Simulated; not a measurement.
# From formation energies to a reaction energy: KBeBr3

Level of theory: DFT PBE, scalar-relativistic, plane waves, PAW. All cells share a 420 eV cutoff and Γ-centred k meshes spaced at most about 0.3 Å⁻¹ (2π included). No spin polarisation.

Energies over the elements count from the elements' standard structures at the same level, with no fitted energy shifts. The references include crystalline Br.

Temperature and zero-point effects are left out. Weakly bound directions are ill-defined at this level, which has no dispersion term (BeBr2 Ibam). The reference form of Br is held partly by dispersion forces, which this level lacks.

A trial structure of KBeBr3 (reached from: CsAuBr3 type (Pm-3m) distorted into a subgroup, changed on relaxing; relaxed: space group P4/mmm (No. 123), a = 5.034 Å, c = 5.005 Å) has a formation energy of -1.016 eV/atom. At its composition the lowest mixture among the elements and 3 reference phases computed alike (others may be missing) consists of these:

```
       phase             source  ΔE_f (eV/atom)
BeBr2 (Ibam)  Materials Project          -1.043
 KBr (Fm-3m)                COD          -1.769
```

**Question.** Write the balanced decomposition and find its energy per atom, per formula unit and per mole of formula units.

**Answer.** Balancing K, Be and Br gives KBeBr3 → BeBr2 + KBr. The left side holds 5 atoms, and the products take 3/5 (BeBr2) and 2/5 (KBr) of them. The mixture therefore lies at 3/5 × (-1.043) + 2/5 × (-1.769) = -1.333 eV/atom. The reaction energy is -1.333 − (-1.016) = -0.317 eV/atom. Times 5 atoms that is -1.585 eV per KBeBr3, and times 96.485 it is -153 kJ per mole of KBeBr3. Decomposition is downhill, so the trial structure is unstable against this mixture.
